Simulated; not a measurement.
GaAs:
Space group P6₃mc (No. 186); a = b = 3.9943 Å, c = 13.1042 Å, α = β = 90.00°, γ = 120.00°

```tsv
atom	site	symmetry	x	y	z
Ga	2b	3m.	0.3333	0.6667	0.4999
As	2b	3m.	0.6667	0.3333	0.1878
Ga	2a	3m.	0.0000	0.0000	0.2504
As	2a	3m.	0.0000	0.0000	0.4370
```

Relaxed with PBEsol.

Question: Decompose the optical modes at the zone centre into irreducible representations, and say which are infrared and Raman allowed.

Answer: Point group 6mm: Γ_opt = 3A1 + 4B1 + 3E1 + 4E2. Infrared: A1, E1. Raman: A1, E1, E2.

Question: Assign frequencies (DFPT, plane-wave PAW PBEsol; without the LO–TO term).

Answer: E2 47, E2 50, E1 56, B1 126, B1 128, A1 202, A1 232, E1 254, E2 255, E2 258, A1 262, E1 263, B1 265, B1 268 cm⁻¹.

Subscripts of B labels follow the axes of the standard setting.

Space group P6_3mc. The start of the workflow was typed in or built on a structure type; the Crystallography Open Database copy checked does not list it. It is not the phase usual at ambient conditions (space group No. 216). Symmetry was held in the PBEsol relaxation; of distortions, only those at the zone centre were tested.

Potentials: the later of the program's two PAW sets.
